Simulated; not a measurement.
The relaxed structure here is a generated cell of TiAl: the first start was made by placing the elements on the sites of a structure type, and the end was not matched to a known phase here, so it may be hypothetical. Known forms of TiAl include space group No. 123.

The end point of a relaxation of TiAl. These are PBEsol (plane waves to 420 eV, PAW, scalar-relativistic) values and carry that method's errors.

```
CELL_PARAMETERS angstrom
      3.00475     0.00000     0.00000
      0.00000     3.79405     0.00000
      0.00000     0.00000     5.72041
ATOMIC_POSITIONS crystal
  Al 0.50000 0.50000 0.12657
  Ti 0.50000 0.50000 0.61356
  Al 0.00000 0.00000 0.87343
  Ti 0.00000 0.00000 0.38644
```

### Question
Find the space group and the Wyckoff positions (tolerance 0.01 Å).

### Answer
Space group Pmmn, origin choice 1 (No. 59); a = 3.005 Å, b = 3.794 Å, c = 5.720 Å, α = 90.00°, β = 90.00°, γ = 90.00°

| atom | site | symmetry | x | y | z |
|---|---|---|---|---|---|
| Al | 2a | mm2 | 0.0000 | 0.0000 | 0.8734 |
| Ti | 2a | mm2 | 0.0000 | 0.0000 | 0.3864 |

### Question
Give the shortest distances between elements (the closest pairs, up to four, under 3.6 Å).

### Answer
Ti–Ti 2.75 Å; Al–Ti 2.79 Å; Al–Al 2.82 Å.

| Item | Result |
|---|---|
| Volume per atom | 16.30 Å³ |
| Band gap | no gap (metallic) |
| Density of states at the Fermi level | about 0.99 states/eV/atom (0.05 eV Fermi–Dirac broadening, 15×12×8 k-mesh) |

No spin polarisation in the result.

The run could not lose the symmetry of its start, so the end can be a saddle point.

It was reached from a disturbed copy of a P4/mmm (No. 123) cell (AFLOW prototype AB_tP2_123_a_d (L1_0, as in CuAu)), against which it lies +0.21 eV/atom.
